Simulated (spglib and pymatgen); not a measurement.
## LiAsF6 in R-3

Space group R-3, hexagonal axes (No. 148); a = b = 4.8863 Å, c = 12.9721 Å, α = β = 90.00°, γ = 120.00°

```tsv
atom	site	symmetry	x	y	z
Li	3b	-3.	0.0000	0.0000	0.5000
As	3a	-3.	0.0000	0.0000	0.0000
F	18f	1	0.2725	0.3068	0.0776
```

Problem. Expand the sites to the full conventional cell.

Solution. 24 atoms, in fractional coordinates:

```tsv
atom	x	y	z
Li	0.0000	0.0000	0.5000
Li	0.3333	0.6667	0.1667
Li	0.6667	0.3333	0.8333
As	0.0000	0.0000	0.0000
As	0.3333	0.6667	0.6667
As	0.6667	0.3333	0.3333
F	0.0265	0.6324	0.7443
F	0.0343	0.7275	0.0776
F	0.0608	0.3599	0.5891
F	0.2725	0.3068	0.0776
F	0.2990	0.9392	0.5891
F	0.3068	0.0343	0.9224
F	0.3599	0.2990	0.4109
F	0.3676	0.3942	0.7443
F	0.3942	0.0265	0.2557
F	0.6058	0.9735	0.7443
F	0.6324	0.6058	0.2557
F	0.6401	0.7010	0.5891
F	0.6932	0.9657	0.0776
F	0.7010	0.0608	0.4109
F	0.7275	0.6932	0.9224
F	0.9392	0.6401	0.4109
F	0.9657	0.2725	0.9224
F	0.9735	0.3676	0.2557
```

Structure: Materials Project mp-9144, relaxed with DFT. Analysis: spglib and pymatgen, 0.01 Å.
